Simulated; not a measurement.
Input:

Input:
```yaml
crystal:
  lattice:
    - [-3.0081087655, 3.0081087655, 3.0081087655]
    - [3.0081087655, -3.0081087655, 3.0081087655]
    - [3.0081087655, 3.0081087655, -3.0081087655]
  atoms:
    - { symbol: Cs, position: [0.0, 0.0, 0.0] }
kpoints:
  mp_grid: { grid: [10, 10, 10] }
basis: { xc_grid: 2 }
hamiltonian:
  xc: pbesol
  pseudopotentials: { paw: { folder: ./paw }, kind: paw }
scf:
  occupations: { method: gaussian, width: 0.1 }
relax:
  f_tol: 0.002
  max_steps: 60
  cell: { stress_tol: 0.004 }
output: { eigenvalues: true }
```

Output (shortened):

```
Pseudopotential: Cs, paw, valence charge 9
Functional definition: PBEsol
Crystal: 1 atoms, lattice volume = 108.878 Å³
Basis set: ecut = 420 eV, 2123 PW (Γ), exchange–correlation on 72×72×72 points (8 copies of the dense FFT grid, shifted against one another)
Bands: 9, of which v1, the nominal top of the filled ones, is band 5 counted from 1 (4 counted from 0)
Symmetry: 48 space group operations
Space group: Im-3m (ITA 229), of the structure as read, at distance tolerance 4.8e-5 Å
k-points: 47 of 1000
SCF iter   1: F=—  HF=-5585.939108 eV  |F-HF|=—  |Δ(HF+E_count)|=         —  Δρ=6.54e-3  dr2=3.26e-2  ethr=3.10e-3  ⟨swp⟩=6.0  Hψ=3365  notcnv=0
preconditioner: auto → Kerker (q_TF=auto, 1.801 Å⁻¹)
SCF iter   2: F=—  HF=-5585.930842 eV  |F-HF|=—  |Δ(HF+E_count)|=   8.27e-3  Δρ=3.62e-3  dr2=1.42e-2  ethr=3.62e-4  ⟨swp⟩=1.1  Hψ=810  notcnv=0
SCF iter   3: F=—  HF=-5585.925828 eV  |F-HF|=—  |Δ(HF+E_count)|=   5.01e-3  Δρ=7.40e-4  dr2=9.01e-4  ethr=1.58e-4  ⟨swp⟩=2.6  Hψ=705  notcnv=0  defer=4
SCF iter   4: F=—  HF=-5585.925977 eV  |F-HF|=—  |Δ(HF+E_count)|=   1.49e-4  Δρ=1.63e-4  dr2=3.00e-5  ethr=1.00e-5  ⟨swp⟩=2.0  Hψ=622  notcnv=0  defer=4
SCF iter   5: F=—  HF=-5585.925979 eV  |F-HF|=—  |Δ(HF+E_count)|=   1.89e-6  Δρ=3.76e-5  dr2=2.53e-6  ethr=3.34e-7  ⟨swp⟩=2.6  Hψ=639  notcnv=0  defer=4
SCF iter   6: F=—  HF=-5585.925980 eV  |F-HF|=—  |Δ(HF+E_count)|=   1.10e-6  Δρ=1.01e-5  dr2=2.15e-7  ethr=2.81e-8  ⟨swp⟩=2.6  Hψ=627  notcnv=0  defer=4
SCF iter   7: F=-5585.925980 eV  HF=-5585.925980 eV  |F-HF|=6.63e-9  |Δ(HF+E_count)|=   2.88e-7  Δρ=1.47e-6  dr2=3.70e-9  ethr=1.11e-9  ⟨swp⟩=6.6  Hψ=2266  notcnv=0
SCF 1 converged in 7 iterations: F = -5585.925980 eV  dr2 = 3.70e-9
relax step   1: F+E_penalty+E_count = -5585.92597998 eV  Δ(F+E_penalty+E_count) = +0.000e0 eV  max|allowed force component| = 0.000e0 eV/Å  Δτ_max = 0.0000 Å  P = -0.005 GPa  Ω = 108.878 Å³  (7 SCF iters, dr2 threshold 1.00e-7 eV, accepted)
Crystal: 1 atoms, lattice volume = 108.861 Å³
iter 1 solved again at ethr=7.92e-11 eV; its pass at ethr=3.10e-3 eV (dr2=7.13e-9 eV) is discarded
SCF iter   1: F=—  HF=-5585.925981 eV  |F-HF|=—  |Δ(HF+E_count)|=         —  Δρ=1.68e-6  dr2=5.15e-9  ethr=7.92e-11  ⟨swp⟩=3.3  Hψ=3956  notcnv=0
preconditioner: auto → Kerker (q_TF=auto, 1.801 Å⁻¹)
SCF iter   2: F=—  HF=-5585.925980 eV  |F-HF|=—  |Δ(HF+E_count)|=   7.43e-8  Δρ=1.13e-6  dr2=2.47e-9  ethr=5.72e-11  ⟨swp⟩=1.5  Hψ=450  notcnv=0
SCF iter   3: F=—  HF=-5585.925980 eV  |F-HF|=—  |Δ(HF+E_count)|=   3.19e-9  Δρ=1.78e-7  dr2=7.71e-11  ethr=2.75e-11  ⟨swp⟩=2.7  Hψ=643  notcnv=0
SCF iter   4: F=-5585.925980 eV  HF=-5585.925980 eV  |F-HF|=8.19e-12  |Δ(HF+E_count)|=  5.00e-11  Δρ=7.06e-8  dr2=9.06e-12  ethr=1.00e-12  ⟨swp⟩=4.1  Hψ=1213  notcnv=0
SCF 2 converged in 4 iterations: F = -5585.925980 eV  dr2 = 9.06e-12
relax step   2: F+E_penalty+E_count = -5585.92598047 eV  Δ(F+E_penalty+E_count) = -4.900e-7 eV  max|allowed force component| = 0.000e0 eV/Å  Δτ_max = 0.0000 Å  P = -0.004 GPa  Ω = 108.861 Å³  energy of the carried Pulay correction = +1.327e-8 eV  (4 SCF …
Crystal: 1 atoms, lattice volume = 108.625 Å³
iter 1 solved again at ethr=1.19e-8 eV; its pass at ethr=3.10e-3 eV (dr2=1.07e-6 eV) is discarded
SCF iter   1: F=—  HF=-5585.925984 eV  |F-HF|=—  |Δ(HF+E_count)|=         —  Δρ=6.63e-6  dr2=1.23e-7  ethr=1.19e-8  ⟨swp⟩=3.4  Hψ=4001  notcnv=0
preconditioner: auto → Kerker (q_TF=auto, 1.801 Å⁻¹)
SCF iter   2: F=—  HF=-5585.925984 eV  |F-HF|=—  |Δ(HF+E_count)|=   1.50e-7  Δρ=4.14e-6  dr2=5.48e-8  ethr=1.37e-9  ⟨swp⟩=1.6  Hψ=480  notcnv=0
SCF iter   3: F=—  HF=-5585.925984 eV  |F-HF|=—  |Δ(HF+E_count)|=   3.94e-8  Δρ=1.12e-6  dr2=2.91e-9  ethr=6.09e-10  ⟨swp⟩=2.7  Hψ=633  notcnv=0
SCF iter   4: F=—  HF=-5585.925984 eV  |F-HF|=—  |Δ(HF+E_count)|=  6.18e-11  Δρ=3.28e-7  dr2=1.55e-10  ethr=3.23e-11  ⟨swp⟩=2.4  Hψ=583  notcnv=0
SCF iter   5: F=-5585.925984 eV  HF=-5585.925984 eV  |F-HF|=9.09e-12  |Δ(HF+E_count)|=  1.71e-10  Δρ=6.09e-8  dr2=6.49e-12  ethr=1.00e-12  ⟨swp⟩=4.4  Hψ=1278  notcnv=0
SCF 3 converged in 5 iterations: F = -5585.925984 eV  dr2 = 6.49e-12
relax step   3: F+E_penalty+E_count = -5585.92598375 eV  Δ(F+E_penalty+E_count) = -3.280e-6 eV  max|allowed force component| = 0.000e0 eV/Å  Δτ_max = 0.0000 Å  P = +0.000 GPa  Ω = 108.625 Å³  energy of the carried Pulay correction = +1.956e-7 eV  (5 SCF …
Crystal: 1 atoms, lattice volume = 108.625 Å³
iter 1 solved again at ethr=2.55e-8 eV; its pass at ethr=3.10e-3 eV (dr2=2.30e-6 eV) is discarded
SCF iter   1: F=—  HF=-5585.925984 eV  |F-HF|=—  |Δ(HF+E_count)|=         —  Δρ=2.33e-7  dr2=1.31e-11  ethr=2.55e-8  ⟨swp⟩=4.1  Hψ=5099  notcnv=0
preconditioner: auto → Kerker (q_TF=auto, 1.801 Å⁻¹)
SCF iter   2: F=—  HF=-5585.925983 eV  |F-HF|=—  |Δ(HF+E_count)|=   9.18e-8  Δρ=1.10e-7  dr2=4.44e-12  ethr=1.46e-13 (applied; sched 1.00e-12)  ⟨swp⟩=3.5  Hψ=843  notcnv=0
SCF iter   3: F=—  HF=-5585.925983 eV  |F-HF|=—  |Δ(HF+E_count)|=  2.73e-12  Δρ=2.37e-8  dr2=7.96e-13  ethr=4.93e-14 (applied; sched 1.00e-12)  ⟨swp⟩=2.6  Hψ=595  notcnv=0
SCF iter   4: F=—  HF=-5585.925983 eV  |F-HF|=—  |Δ(HF+E_count)|=  2.73e-12  Δρ=1.01e-8  dr2=1.54e-13  ethr=8.84e-15 (applied; sched 1.00e-12)  ⟨swp⟩=1.6  Hψ=457  notcnv=0
SCF iter   5: F=-5585.925983 eV  HF=-5585.925983 eV  |F-HF|=0.00e0  |Δ(HF+E_count)|=  9.09e-13  Δρ=1.80e-9  dr2=9.09e-15  ethr=1.00e-12  ⟨swp⟩=4.3  Hψ=1355  notcnv=0
SCF 4 converged in 5 iterations: F = -5585.925983 eV  dr2 = 9.09e-15
relax step   4: F+E_penalty+E_count = -5585.92598348 eV  Δ(F+E_penalty+E_count) = +2.730e-7 eV  max|allowed force component| = 0.000e0 eV/Å  Δτ_max = 0.0000 Å  P = +0.000 GPa  Ω = 108.625 Å³  stress off target by 8.53e-5 GPa  SCF on the basis re-selected at …
basis re-selected at this cell: Δ(F+E_penalty+E_count) = +2.730e-7 eV, ΔP = +0.000 GPa vs the last step
SCF converged after 5 iterations
Stability not checked: this state was not tested for a lower state beside it, because too few of the mixer's solves of this state at the end of the SCF gave a …
Free energy (F): -5585.925983 eV
Harris-Foulkes:  -5585.925983 eV  (|F-HF|=0.00e0)
Internal energy: -5585.916577 eV  (E = F + TS)
E sigma→0 (E₀):  -5585.921280 eV
Entropy (-TS):   -0.009407 eV (-9.407 meV/atom)
Fermi energy:    2.412046 eV
--- Per-component energies (eV) ---
  E_band       = -90.105901
  E_kinetic    = 142.716939
  E_local      = -378.612185  (includes V_loc(G=0)·N_el)
  E_nonlocal   = 23.849936
  E_hartree    = 132.876517
  E_xc         = -176.658247
  E_vxc        = -135.567245  (∫ρ·V_xc dr)
  E_paw        = -4977.189143  (= ΣΔE_a)
  E_vpaw       = -8.246380  (= ΣTr[D̂ρ^β])
  E_aug_tail   = -0.000004  (compensation charges beyond the density's cutoff)
  E_ewald      = -353.044554
  E_core_change = 0.144164  (= ΣΔE_core)
  E_smearing   = -0.009407  (= −TS)
  E_closure    = 0.000000  (closes the sum)
  Σ components = -5585.925983   (vs F -5585.925983, Δ=0.00e0)
  [band-id]    e_kinetic+e_local+e_nonlocal+2·e_hartree+e_vxc+e_vpaw+e_augmentation_tail = -90.105903   (vs E_band -90.105901, Δ=-2.01e-6)
--- Forces (eV/Å), atoms counted from 1 ---
  atom   1  Cs     0.00000000     0.00000000     0.00000000
  max |Σ_I F_I| component: 0.0 eV/Å
--- Stress (GPa, compression-positive) ---
        0.000085       0.000000       0.000000
        0.000000       0.000085       0.000000
        0.000000       0.000000       0.000085
  P = ⅓ Tr σ = 0.0001 GPa (0.001 kbar)
--- Band table (eV; the first three rows and the last of 47) ---
  k-point 0: bands = ["-21.4121", "-8.1151", "-8.1151", "-8.1151", "0.6650", "4.9406", "4.9406", "4.9406", "5.8566"]
  k-point 1: bands = ["-21.4112", "-8.1319", "-8.1205", "-8.1152", "0.7823", "4.8133", "4.8252", "5.0574", "5.6694"]
  k-point 2: bands = ["-21.4090", "-8.1750", "-8.1344", "-8.1153", "1.1157", "4.4057", "4.5436", "5.4024", "5.6305"]
  k-point 46: bands = ["-21.3964", "-8.2340", "-8.2340", "-8.2340", "3.0178", "3.0178", "5.5352", "5.5352", "5.5352"]
--- Relaxed structure (3 steps of the walk, 3 accepted, 1 SCFs on fresh bases) ---
  F+E_penalty+E_count = -5585.92598348 eV   max|allowed force component| = 0.000e0 eV/Å   (the final SCF, on the basis selected at the relaxed cell)
  cell:  # Å, volume = 108.6255 Å³
    - [-3.005780250092641, 3.005780250092641, 3.005780250092641]
    - [3.005780250092641, -3.005780250092641, 3.005780250092641]
    - [3.005780250092641, 3.005780250092641, -3.005780250092641]
  atoms:
    - { symbol: Cs, position: [0.0, 0.0, 0.0] }
```

Cost: about 20 core-seconds (a rough figure) on shared cores.

Symmetry was held in the PBEsol relaxation. Scalar-relativistic: spin–orbit coupling is off unless named, which matters more the heavier the elements.

Potentials: the earlier of the program's two PAW sets. The files were generated under PBE; for other functionals the program regenerates the frozen cores, and for LDA and PBEsol the local potential too.

The program is a plane-wave DFT code.
